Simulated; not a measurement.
PbI2:
```cif
data_I2Pb
_chemical_formula_sum 'Pb1 I2'
_space_group_name_H-M_alt 'P-3m1'
_space_group_IT_number 164
_space_group_name_Hall '-P 3 2"'
_cell_length_a 4.59404
_cell_length_b 4.59404
_cell_length_c 7.12778
_cell_angle_alpha 90.000
_cell_angle_beta 90.000
_cell_angle_gamma 120.000
loop_
_atom_site_label
_atom_site_type_symbol
_atom_site_symmetry_multiplicity
_atom_site_Wyckoff_symbol
_atom_site_fract_x
_atom_site_fract_y
_atom_site_fract_z
_atom_site_occupancy
Pb1 Pb 1 a 0.00000 0.00000 0.00000 1
I1 I 2 d 0.33333 0.66667 0.26242 1
```

Relaxed at zero pressure with r²SCAN+D4 in a plane-wave PAW code.

### Question
The volume is lowered by 3 % and shape and atoms relax at that volume. What pressure results, and how do the axes share the change?

### Answer
0.4 GPa; a -0.8 %, b -0.8 %, c -1.3 %; the energy rises by 2 meV/atom. The split between the axes is approximate: the relaxation stopped with a stress of 0.43 GPa along a and b and 0.38 GPa along c, so c would shrink somewhat more under an even pressure.

### Question
The gap sampled on the k-mesh is 2.67 eV before. And after?

### Answer
2.62 eV.

### Question
Give the new structure.

### Answer

Space group P-3m1 (No. 164); a = 4.5550 Å, b = 4.5550 Å, c = 7.0328 Å, α = 90.00°, β = 90.00°, γ = 120.00°

| atom | site | symmetry | x | y | z |
|---|---|---|---|---|---|
| Pb | 1a | -3m. | 0.0000 | 0.0000 | 0.0000 |
| I | 2d | 3m. | 0.3333 | 0.6667 | 0.2676 |

The phase is kept; no other phase was compared at this pressure.

The cell was relaxed with r²SCAN+D4 under the symmetry of its start; of distortions, only those at the zone centre were tested. Spin–orbit coupling is left out wherever it is not named.

Potentials: the later of the program's two PAW sets.
